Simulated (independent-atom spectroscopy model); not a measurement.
CaGeO₃: ion backscattering

Material: CaGeO₃, density 3.668 g/cm³ (from a DFT-relaxed cell). Simulated ion backscattering from a thin film (Rutherford cross sections with L'Ecuyer screening, mean atomic weights, no energy loss or resonances); ideal resolution, and atoms about as light as the ion give no peak.

Conditions: 2 MeV ⁷Li ions, scattering angle 170°.

```
energy (keV)  assignment  relative intensity  kinematic factor  cross section (b/sr)
         309           O                12.6            0.1544                 0.124
         991          Ca                37.6            0.4955                  1.11
        1361          Ge               100.0            0.6807                  2.95
```

Question: How do the shares of the listed intensity compare with the atomic fractions?

Answer: Ge: 66.6 % of the intensity, 20.0 % of the atoms; Ca: 25.0 % of the intensity, 20.0 % of the atoms; O: 8.4 % of the intensity, 60.0 % of the atoms. The Rutherford cross section grows roughly as Z².
